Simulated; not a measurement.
In PBE in a plane-wave PAW code, CuCl in the wurtzite structure (P6_3mc) relaxes to a = 3.819 Å, c = 6.320 Å. Cu has 4 nearest neighbours from 2.33 Å (tetrahedral); Cl has 4 nearest neighbours from 2.33 Å (tetrahedral). Against the elements it lies at -0.38 eV/atom, with no fitted shifts.

The Kohn–Sham gap is 0.56 eV (direct). The valence maximum lies at Γ and the conduction minimum at Γ. The electron mass is 0.21, 0.23, 0.23 mₑ (principal values).

The bulk modulus is 47.8 GPa.

The workflow started from an entry of the Crystallography Open Database (COD), which files this formula under 2 space groups. It is not the phase usual at ambient conditions (space group No. 216). The PBE relaxation kept the symmetry of its start; whether a distortion lowers the energy is not shown. The run is not spin-polarised. The references are the lowest solids computed at this level, not always the standard phases (solids in place of the gases).

Potentials: the later of the program's two PAW sets.
